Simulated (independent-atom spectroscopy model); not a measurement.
## X-ray reflectivity of NiO / SiO₂

Model calculation of the specular X-ray reflectivity by Parratt recursion with Névot-Croce roughness and Henke factors; no beam divergence or background; θ is the grazing angle of incidence, not 2θ. Photon energy 8047.8 eV; layers from the top.

```tsv
layer	density (g/cm³)	thickness (nm)	roughness of its top (nm)
NiO	5.78	16.2	0.6
SiO₂	2.2	substrate	0.97
```

(θ (°), log₁₀ R): (0.100, 0.00), (0.150, -0.01), (0.200, -0.01), (0.250, -0.03), (0.300, -0.08), (0.350, -0.33), (0.400, -1.28), (0.450, -1.75), (0.500, -1.45), (0.550, -1.69), (0.600, -2.35), (0.650, -2.85), (0.700, -2.43), (0.750, -2.40), (0.800, -2.67), (0.850, -3.23), (0.900, -3.46), (0.950, -3.18), (1.000, -3.14), (1.050, -3.36), (1.100, -3.77), (1.150, -4.01), (1.200, -3.85), (1.250, -3.80), (1.300, -3.95), (1.350, -4.24), (1.400, -4.48), (1.450, -4.46), (1.500, -4.42), (1.550, -4.51), (1.600, -4.72), (1.650, -4.94), (1.700, -5.01), (1.750, -5.02), (1.800, -5.08), (1.850, -5.23), (1.900, -5.41), (1.950, -5.53), (2.000, -5.58), (2.050, -5.65), (2.100, -5.77), (2.150, -5.92), (2.200, -6.05), (2.250, -6.14), (2.300, -6.22), (2.350, -6.33), (2.400, -6.46), (2.450, -6.58), (2.500, -6.70), (2.550, -6.80)

The reflectivity stays below one half from 0.35° on. Away from its ends the grid shows 5 minima deeper than 0.02 in log₁₀ R, and log₁₀ R is -6.8 at 2.55°.
